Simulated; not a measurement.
Consider the following.

ScAu (CsCl type, Pm-3m), a = b = c = 3.384 Å, α = β = γ = 90.00°.

This is the r²SCAN-relaxed structure.

All from r²SCAN (plane waves, PAW), unless another level is named. Give the formation energy from the elements (no fitted shifts).

-0.88 eV/atom.

And the density of states at the Fermi level?

0.58 states/eV per atom (mean over ±0.08 eV).

The first step of the workflow began from a Materials Project structure, measured or hypothetical; the Crystallography Open Database files this formula in space group No. 221, but the cells were not matched. Whether it is the stable phase at ambient conditions was not checked. Symmetry was held in the r²SCAN relaxation; whether a distortion lowers the energy is not shown. No spin polarisation was allowed. The references are the lowest solids computed at this level, not always the standard phases. Scalar-relativistic: spin–orbit coupling is off unless named, which matters more the heavier the elements.

Potentials: the later of the program's two PAW sets.
